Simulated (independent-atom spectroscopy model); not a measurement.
SrAl₂: photoelectron survey

Material: SrAl₂, density 3.123 g/cm³ (from a DFT-relaxed cell). Simulated survey. Each area is atoms × Dirac-Hartree-Slater cross section × dipole angular factor (unpolarised light) × TPP-2M mean free path, with flat transmission and tabulated elemental binding energies, so there are no chemical shifts. The TPP-2M gap parameter is set to 0, which shortens the paths if the solid is an insulator. At this photon energy non-dipole terms are ignored and TPP-2M is extrapolated. Listed are full shells bound by more than 14 eV, with kinetic energy above 150 eV and area above 1 % of the strongest (a doublet is listed only if both partners pass the cuts on binding and kinetic energy, and then whole if its stronger partner passes 1 %); Auger lines and the 2s levels of N, O and F are left out, and shallow levels are bands in real solids.

Conditions: photon energy 5414.7 eV, 54.7° between source and analyser.

| binding energy (eV) | assignment | relative intensity |
| --- | --- | --- |
| 20.1 | Sr 4p3/2 | 2.3 |
| 21.6 | Sr 4p1/2 | 1.3 |
| 38.9 | Sr 4s | 2.5 |
| 72.6 | Al 2p | 1.3 |
| 117.8 | Al 2s | 6.1 |
| 134.2 | Sr 3d5/2 | 3.3 |
| 136.0 | Sr 3d3/2 | 2.3 |
| 270.0 | Sr 3p3/2 | 18.8 |
| 280.3 | Sr 3p1/2 | 10.3 |
| 358.7 | Sr 3s | 16.3 |
| 1559.0 | Al 1s | 78.3 |
| 1940.0 | Sr 2p3/2 | 100.0 |
| 2007.0 | Sr 2p1/2 | 54.0 |
| 2216.0 | Sr 2s | 64.0 |

Task: How do the shares of the listed intensity compare with the atomic fractions?

Result: Sr: 76.3 % of the intensity, 33.3 % of the atoms; Al: 23.7 % of the intensity, 66.7 % of the atoms. Subshell cross sections and mean free paths differ from peak to peak.
